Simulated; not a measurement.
Relaxed-ion elastic tensor of BaF₂ in space group P6_3/mmc (No. 194; Ba on 2c, F on 2a, F on 2d) in GPa (Voigt order), the unnamed program at the LDA level (PAW); density 6.25 g/cm³, 15.53 Å³ per atom.

```
 125   132  44.2   0.0   0.0   0.0
 132   125  44.2   0.0   0.0   0.0
44.2  44.2  85.8   0.0   0.0   0.0
 0.0   0.0   0.0  26.8   0.0   0.0
 0.0   0.0   0.0   0.0  26.8   0.0
 0.0   0.0   0.0   0.0   0.0  -3.1
```

**Question.** Is the crystal mechanically stable?

**Answer.** No: the smallest eigenvalue of C is -6.3 GPa.

The workflow started from a Materials Project entry (that database holds measured and hypothetical structures alike); the Crystallography Open Database copy checked does not list it. It is not the phase usual at ambient conditions (space group No. 225). The LDA relaxation kept the symmetry of its start. At this level the phase is dynamically unstable (imaginary phonons). Spin–orbit coupling is left out wherever it is not named.

Potentials: the later of the program's two PAW sets.
